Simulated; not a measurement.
Calculated ¹²¹Sb NMR of the central transition for Cs6AlSb3

Cell: a COD entry whose atoms were relaxed with PBE, the cell held.

Space group P2_1/m (No. 11); a = 10.8446, b = 6.5069, c = 12.7074 Å, β = 100.95°.

| site | Wyckoff | site symmetry | x | y | z |
| --- | --- | --- | --- | --- | --- |
| Cs1 | 2e | m | 0.6195 | 0.2500 | 0.1748 |
| Cs3 | 2e | m | 0.2549 | 0.2500 | 0.2831 |
| Cs5 | 2e | m | 0.9575 | 0.2500 | 0.4223 |
| Cs7 | 2e | m | 0.5978 | 0.2500 | 0.8653 |
| Cs9 | 2e | m | 0.6311 | 0.2500 | 0.5186 |
| Cs11 | 2e | m | 0.9470 | 0.2500 | 0.0521 |
| Al | 2e | m | 0.8248 | 0.7500 | 0.2209 |
| Sb15 | 2e | m | 0.6885 | 0.7500 | 0.3764 |
| Sb17 | 2e | m | 0.0720 | 0.7500 | 0.2683 |
| Sb19 | 2e | m | 0.7124 | 0.7500 | 0.0173 |

One atom of each set is listed.

The numbers come from a DFT calculation (r2SCAN, plane waves and PAW (field gradients read without the response of the frozen cores, which leaves them typically 4 to 6 % off), scalar-relativistic, 500 eV cutoff, Γ-centred 3×5×3 k-points, Fermi–Dirac smearing 0.02 eV).

¹²¹Sb has I = 5/2 and Q = -543.0 mb (Pyykkö 2018); at 14.1 T its Larmor frequency is ν₀ = 144.6 MHz (from the bare nuclear moment; shielding lowers the observed one by a per cent or two). Only the quadrupole interaction is simulated: positions count from each site's isotropic chemical shift, and shift anisotropy, dipolar and J coupling are left out.

Task: Give C_Q, η, the quadrupolar product P_Q = |C_Q|(1 + η²/3)^½, the second-order isotropic shift and the breadth of the pattern (static powder) for each Sb site.

Result: 

| site | first shell | C_Q (MHz) | η | P_Q (MHz) | δ_QIS (ppm) | breadth (kHz) |
| --- | --- | --- | --- | --- | --- | --- |
| Sb15 | 1 Al at 2.68 Å | -150 | 0.82 | 166 | -7899 | 8502 |
| Sb17 | 1 Al at 2.63 Å | 178 | 0.65 | 190 | -10330 | 10830 |
| Sb19 | 1 Al at 2.64 Å | 187 | 0.92 | 212 | -12877 | 13944 |

δ_QIS = −(ν_Q²/30ν₀²)[I(I+1) − 3/4](1 + η²/3) × 10⁶ ppm with ν_Q = 3|C_Q|/[2I(2I−1)]; it falls as 1/B₀² in ppm, and the breadth as 1/B₀ in kHz.

With ν_Q/ν₀ up to 0.19, terms beyond second order are no longer negligible.

Without spin–orbit coupling (the program notes it for Sb) the gradients can shift by some per cent, and by up to a factor of two, as the program warns.

Hardware: 1 thread of AMD EPYC (Zen 3) (x86_64; 62 cores open to the job, memory cap 3.0 GiB, no GPU), a shared host with a load of 0.9 a core. Wall time 12 min, CPU time 11 min, peak memory 2.6 GiB.
